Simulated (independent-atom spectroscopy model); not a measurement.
## X-ray reflectivity of MgO / Si

Calculated: specular X-ray reflectivity by Parratt recursion with Névot-Croce roughness and Henke factors; no beam divergence or background; θ is the grazing angle of incidence, not 2θ. Photon energy 8047.8 eV; layers from the top.

```
layer  density (g/cm³)  thickness (nm)  roughness of its top (nm)
  MgO             3.06            50.3                       0.88
   Si             2.33       substrate                       0.91
```

(θ (°), log₁₀ R): (0.070, 0.00), (0.090, 0.00), (0.110, 0.00), (0.130, -0.01), (0.150, -0.01), (0.170, -0.01), (0.190, -0.01), (0.210, -0.01), (0.230, -0.02), (0.250, -0.06), (0.270, -0.95), (0.290, -0.74), (0.310, -1.47), (0.330, -1.17), (0.350, -1.48), (0.370, -1.90), (0.390, -1.64), (0.410, -1.81), (0.430, -2.28), (0.450, -2.14), (0.470, -2.06), (0.490, -2.37), (0.510, -2.68), (0.530, -2.45), (0.550, -2.45), (0.570, -2.78), (0.590, -2.99), (0.610, -2.77), (0.630, -2.78), (0.650, -3.10), (0.670, -3.30), (0.690, -3.08), (0.710, -3.08), (0.730, -3.37), (0.750, -3.61), (0.770, -3.39), (0.790, -3.35), (0.810, -3.60), (0.830, -3.89), (0.850, -3.71), (0.870, -3.62), (0.890, -3.81), (0.910, -4.14), (0.930, -4.03), (0.950, -3.89), (0.970, -4.02), (0.990, -4.35), (1.010, -4.35), (1.030, -4.17), (1.050, -4.23), (1.070, -4.54), (1.090, -4.67), (1.110, -4.47), (1.130, -4.46), (1.150, -4.71), (1.170, -4.96), (1.190, -4.78), (1.210, -4.70), (1.230, -4.88), (1.250, -5.19)

The reflectivity stays below one half from 0.27° on. Away from its ends the grid shows 13 minima deeper than 0.02 in log₁₀ R, and log₁₀ R is -5.2 at 1.25°.
